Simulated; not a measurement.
# BaPtSb-type AcRhSi

Computed with an electronic-structure code (plane waves, PAW, 600 eV cutoff): PBEsol, scalar-relativistic, no spin polarisation, Γ-centred 8×8×8 mesh, 0.05 eV Gaussian smearing. The datasets are the program's generated set soft_2.

Space group P-6m2 (No. 187). a = 4.159 Å, b = 4.159 Å, c = 4.539 Å, α = 90.00°, β = 90.00°, γ = 120.00°
```csv
atom,site,symmetry,x,y,z
Ac,1a,-6m2,0.0000,0.0000,0.0000
Rh,1f,-6m2,0.6667,0.3333,0.5000
Si,1d,-6m2,0.3333,0.6667,0.5000
```

The start was a prototype's sites filled with these elements, not a measured cell.

The cell above was scaled in volume, and shape and atoms were relaxed at each volume within its symmetry. Energies are counted from the cell above.

Cell and atoms are those of this level's equilibrium.

```json
{"V (Å³/atom)": "21.751", "ΔE (meV/atom)": "12.16", "P from the stress (GPa)": "4.37"}
{"V (Å³/atom)": "22.204", "ΔE (meV/atom)": "3.03", "P from the stress (GPa)": "2.10"}
{"V (Å³/atom)": "22.657", "ΔE (meV/atom)": "0.00", "P from the stress (GPa)": "0.03"}
{"V (Å³/atom)": "23.111", "ΔE (meV/atom)": "2.60", "P from the stress (GPa)": "-1.89"}
{"V (Å³/atom)": "23.564", "ΔE (meV/atom)": "10.31", "P from the stress (GPa)": "-3.62"}
```

Do the energies and the pressures agree? Compare −ΔE/ΔV between neighbouring points (1 meV/Å³ = 0.1602 GPa) with the mean of their pressures.

| interval (Å³/atom) | −ΔE/ΔV (GPa) | mean P (GPa) |
| --- | --- | --- |
| 21.75 to 22.20 | 3.2 | 3.2 |
| 22.20 to 22.66 | 1.1 | 1.1 |
| 22.66 to 23.11 | -0.9 | -0.9 |
| 23.11 to 23.56 | -2.7 | -2.8 |
They differ by 0.03 GPa at most.

What do the two routes give for V0, B0 and B0′?

A third-order Birch–Murnaghan fit of the energies: V0 = 22.67 Å³/atom, B0 = 99 GPa, B0′ = 3.4. A polynomial of P in ln V, with B = −dP/d ln V at P = 0: V0 = 22.66 Å³/atom, B0 = 100 GPa, B0′ = 3.5.

B0·V0 = 98.8 GPa × 22.67 Å³ = 13.98 eV/atom sets the scale: near the minimum ΔE ≈ ½ B0 V0 x², with x = V/V0 − 1, and a pressure of 1.0 GPa squeezes the volume by about 1 %. At the ends of the curve: x = −4.0 % predicts 11.4 meV/atom and the run gives 12.2; x = +3.9 % predicts 10.9 meV/atom and the run gives 10.3. The curve is steeper than the parabola on the compressed side and flatter on the expanded side: the bulk modulus rises with pressure.

No spin–orbit coupling, a notable omission for heavy elements. The run is a metal.

Wall times with 3 atoms in the input, where recorded: PBEsol fixed-volume relaxation (4 runs), 16 to 20 s each; PBEsol single point, 28 s. They ran on 4 threads of Arm Neoverse V1. Launch command: `dft run input.yaml --threads 4 --pin off --max-ram 4096MiB --backend cpu --events-out ev --progress --plain --runs-dir out`. This isn't a like-for-like benchmark. The hosts were shared, and the program was a development build.
